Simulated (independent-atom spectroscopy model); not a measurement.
# Angle-resolved photoemission from 1 nm Cr on SiO₂

Simulated: angle-resolved photoelectron peak ratio of a uniform film on a substrate, with effective attenuation lengths from TPP-2M inelastic mean free paths (nominal band gaps) corrected for elastic scattering by the single-scattering albedo, Dirac-Hartree-Slater cross sections, magic-angle geometry in the dipole approximation. Angles are from the surface normal. Film Cr (6.49 g/cm³) on SiO₂ (2.2 g/cm³), photon energy 1486.7 eV, peaks Cr 2p3/2 (film) and O 1s (substrate).

Attenuation lengths: 1.33 nm for the film peak in the film, 1.38 nm for the substrate peak in the film and 2.59 nm in the substrate.

The ratio is R = R∞·[1 − exp(−d/(L_f cos θ))]/exp(−d/(L_s cos θ)), with L_f and L_s the first two lengths and R∞ = 2.284 the ratio of the bulk signals, which holds the third.

| emission angle (°) | film/substrate ratio |
| --- | --- |
| 0 | 2.48 |
| 10 | 2.54 |
| 20 | 2.71 |
| 30 | 3.05 |
| 40 | 3.67 |
| 45 | 4.15 |
| 50 | 4.84 |
| 55 | 5.88 |
